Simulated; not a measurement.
ZrIr$_{3}$:
```
CELL_PARAMETERS angstrom
      3.97692     0.00000     0.00000
      0.00000     3.97692     0.00000
      0.00000     0.00000     3.97692
ATOMIC_POSITIONS crystal
  Zr 0.00000 0.00000 0.00000
  Ir 0.50000 0.50000 0.00000
  Ir 0.00000 0.50000 0.50000
  Ir 0.50000 0.00000 0.50000
```

Relaxed with PBE. Special points in fractions of this cell's reciprocal vectors: Γ (0.000, 0.000, 0.000); X (0.000, 0.500, 0.000); M (0.500, 0.500, 0.000); R (0.500, 0.500, 0.500).

Q: List the band energies nearest the Fermi level at these points for DFT-PBE with PAW potentials.

A: In eV from the Fermi level; about four levels below and three above (degenerate sets whole), none deeper than 8.9 eV; points with the same levels are listed once.

```json
[
 {"k": "Γ", "below": "-2.17 -2.17 -2.17 -0.01 -0.01", "above": "1.25 1.80 1.80 1.80"},
 {"k": "X", "below": "-1.60 -1.14 -1.02 -1.02", "above": "0.32 1.68 1.68"},
 {"k": "M", "below": "-1.51 -1.51 -0.72 -0.62", "above": "2.47 2.47 2.92"},
 {"k": "R", "below": "-2.23 -2.23 -2.23 -1.62 -1.62 -0.09", "above": "1.10 1.10 1.10"}
]
```

Space group Pm-3m (Cu3Au type). The first step of the workflow began from a Materials Project structure, measured or hypothetical; the Crystallography Open Database files this formula in space group No. 221, but the cells were not matched. Whether it is the stable phase at ambient conditions was not checked. The PBE relaxation kept the symmetry of its start; of distortions, only those at the zone centre were tested. No spin polarisation was allowed. Scalar-relativistic: spin–orbit coupling is off unless named, which matters more the heavier the elements.

Potentials: the later of the program's two PAW sets.
